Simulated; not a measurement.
Task: InAs (rock salt, Fm-3m) is relaxed with plane-wave PAW r²SCAN. What lattice parameters of the conventional cell result?

Result: a = 5.681 Å.

Task: Is it a metal or does it have a gap at this level?

Result: No gap at this level.

The cell is a constructed one: a structure type filled with these elements; the Crystallography Open Database copy checked does not list it. It is not the phase usual at ambient conditions (space group No. 216). Symmetry was held in the r²SCAN relaxation; whether a distortion lowers the energy is not shown. Spin–orbit coupling is left out wherever it is not named.

Potentials: the later of the program's two PAW sets.
